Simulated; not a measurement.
ZrSi in space group Cmcm (No. 63; Si on 4c, Zr on 4c) under volume change, the unnamed program at the LDA level (PAW), shape and atoms relaxed at each volume.

| V (Å³/atom) | E − E(relaxed) (meV/atom) | P (GPa) |
|---|---|---|
| 15.387 | ___ | ___ |
| 15.895 | ___ | ___ |
| 16.402 | 7.9 | 5.13 |
| 16.909 | 0.0 | 0.00 |
| 17.416 | 7.1 | -4.39 |
| 17.924 | 27.1 | -8.15 |
| 18.431 | 58.2 | -11.37 |

Problem. What belongs in the gaps?

Solution. 
- 15.387, E − E(relaxed) (meV/atom): 79.3
- 15.387, P (GPa): 18.09
- 15.895, E − E(relaxed) (meV/atom): 33.4
- 15.895, P (GPa): 11.11

Problem. What does a third-order Birch–Murnaghan fit give for V₀, B₀ and B′?

Solution. V₀ = 16.91 Å³/atom, B₀ = 158 GPa, B′ = 4.1.

A made-up cell: these elements were put on the sites of a structure type; the Crystallography Open Database files this formula in space group No. 63, but the cells were not matched. Whether it is the stable phase at ambient conditions was not checked. The LDA relaxation kept the symmetry of its start; of distortions, only those at the zone centre were tested. No spin polarisation was allowed. The volume moved by -25 % from the start of the relaxation. Scalar-relativistic: spin–orbit coupling is off unless named, which matters more the heavier the elements.

Potentials: the later of the program's two PAW sets.
